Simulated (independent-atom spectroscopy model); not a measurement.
Calculated: specular X-ray reflectivity by Parratt recursion with Névot-Croce roughness and Henke factors; no beam divergence or background; θ is the grazing angle of incidence, not 2θ. Photon energy 8047.8 eV (λ = 1.5406 Å).

Task: A film of HfN lies on MgO (density 3.58 g/cm³, roughness 0.98 nm). What thickness, density and surface roughness give this curve?

(θ (°), log₁₀ R): (0.100, -0.02), (0.150, -0.02), (0.200, -0.03), (0.250, -0.04), (0.300, -0.06), (0.350, -0.08), (0.400, -0.13), (0.450, -0.26), (0.500, -0.70), (0.550, -1.68), (0.600, -1.36), (0.650, -1.38), (0.700, -1.77), (0.750, -2.52), (0.800, -2.52), (0.850, -2.26), (0.900, -2.30), (0.950, -2.61), (1.000, -3.16), (1.050, -3.43), (1.100, -3.17), (1.150, -3.10), (1.200, -3.25), (1.250, -3.60), (1.300, -4.04), (1.350, -4.09), (1.400, -3.95), (1.450, -3.96), (1.500, -4.14), (1.550, -4.47), (1.600, -4.78), (1.650, -4.82), (1.700, -4.77), (1.750, -4.83), (1.800, -5.02), (1.850, -5.29), (1.900, -5.53), (1.950, -5.61), (2.000, -5.64), (2.050, -5.73), (2.100, -5.91), (2.150, -6.14), (2.200, -6.35), (2.250, -6.47), (2.300, -6.55), (2.350, -6.66), (2.400, -6.84), (2.450, -7.04), (2.500, -7.24), (2.550, -7.38)

Result: The curve was made with thickness 14.3 nm, density 12.95 g/cm³ and roughness 0.75 nm. In a fit the fringe spacing fixes the thickness, the fringe contrast, and the critical angle where the film's is the higher one, the density, and the decay at high angle the roughness. Three successive clear minima on this grid, from 1.05° to 1.65°, give λ/(2Δsin θ) ≈ 15 nm without a refraction correction.
